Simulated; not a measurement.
The relaxed structure here is a generated cell of ZnSnP2: the first start was made by a random draw of sites in a space group, and the end was not matched to a known phase here, so it may be hypothetical.

One stationary structure of ZnSnP$_{2}$. All values below come from PBEsol (plane waves to 420 eV, PAW, scalar-relativistic).

```
CELL_PARAMETERS angstrom
     -2.28469     2.28469     7.91257
      2.28469    -2.28469     7.91257
      2.28469     2.28469    -7.91257
ATOMIC_POSITIONS crystal
  P  0.27388 0.77388 0.50000
  P  0.77388 0.27388 0.50000
  P  0.41076 0.91076 0.50000
  P  0.91076 0.41076 0.50000
  Sn 0.58520 0.08520 0.50000
  Sn 0.08520 0.58520 0.50000
  Zn 0.72271 0.72271 0.00000
  Zn 0.34256 0.34256 0.00000
```

Task: Find the space group and the Wyckoff positions (tolerance 0.01 Å).

Result: Space group I4mm (No. 107); a = b = 4.569 Å, c = 15.825 Å, α = β = γ = 90.00°

```json
[
 {"atom": "P", "site": "4b", "symmetry": "2mm.", "x": "0.0000", "y": "0.5000", "z": "0.2739"},
 {"atom": "P", "site": "4b", "symmetry": "2mm.", "x": "0.0000", "y": "0.5000", "z": "0.4108"},
 {"atom": "Sn", "site": "4b", "symmetry": "2mm.", "x": "0.0000", "y": "0.5000", "z": "0.0852"},
 {"atom": "Zn", "site": "2a", "symmetry": "4mm", "x": "0.0000", "y": "0.0000", "z": "0.7227"},
 {"atom": "Zn", "site": "2a", "symmetry": "4mm", "x": "0.0000", "y": "0.0000", "z": "0.3426"}
]
```

Task: Give the shortest distances between elements (the closest pairs, up to four, under 3.6 Å).

Result: P–P 2.17 Å; P–Zn 2.42 Å; P–Sn 2.76 Å; Sn–Zn 3.16 Å.

* **Volume per atom**: 20.65 Å³
* **Density**: 4.95 g/cm³
* **Band gap**: no gap (metallic)
* **Density of states at the Fermi level**: about 0.48 states/eV/atom (0.05 eV Fermi–Dirac broadening, 14×14×14 k-mesh)

No spin polarisation in the result.

The run could not lose the symmetry of its start, so the end can be a saddle point.
